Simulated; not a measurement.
Starting cell, HgS (cinnabar type, space group P3_221):

```
CELL_PARAMETERS angstrom
      4.13867     0.00000     0.00000
     -2.06933     3.58419     0.00000
      0.00000     0.00000     9.40786
ATOMIC_POSITIONS crystal
  Hg 0.71009 0.00000 0.66667
  Hg 0.00000 0.71009 0.33333
  Hg 0.28991 0.28991 0.00000
  S  0.49985 0.00000 0.16667
  S  0.00000 0.49985 0.83333
  S  0.50015 0.50015 0.50000
```

In each cell atom 5 (S, nearest neighbour Hg at 2.387 Å; its periodic images, 4.1 Å or more away, move with it) moves by s·(0.707, 0.707, 0.000) (along Cartesian [110]), the rest being held.

Calculation: PBEsol (plane waves to 420 eV, PAW, scalar-relativistic). k mesh 8×8×3 (Γ-centred), Fermi-Dirac smearing 0.05 eV. The energy includes the smearing's −TS. HgS was relaxed with its symmetry unable to fall. Spin-orbit coupling is left out, though Hg is heavy. The zero of ΔE is the undisplaced structure.

```csv
s (Å),ΔE (meV/cell)
-0.240,119.3
-0.192,74.9
-0.144,41.2
-0.096,17.9
-0.048,4.4
0.000,0.0
0.048,4.2
0.096,16.4
0.144,35.9
0.192,62.2
0.240,94.8
```

Task: What force constant k = d²E/ds² at s = 0 does the table give?

Result: 3.7 eV/Å². It is the second difference of the nearest points, corrected with the next pair.

Task: With k = 3.72 eV/Å² from the forces, is the well harmonic out to s = 0.240 Å?

Result: ½ks² = 107.1 meV/cell against the computed 94.8 meV/cell, so the well is softer than harmonic there.

(A displaced cell: forces are minus the slopes of the energy, force constants its curvatures, and phonons follow from these.)
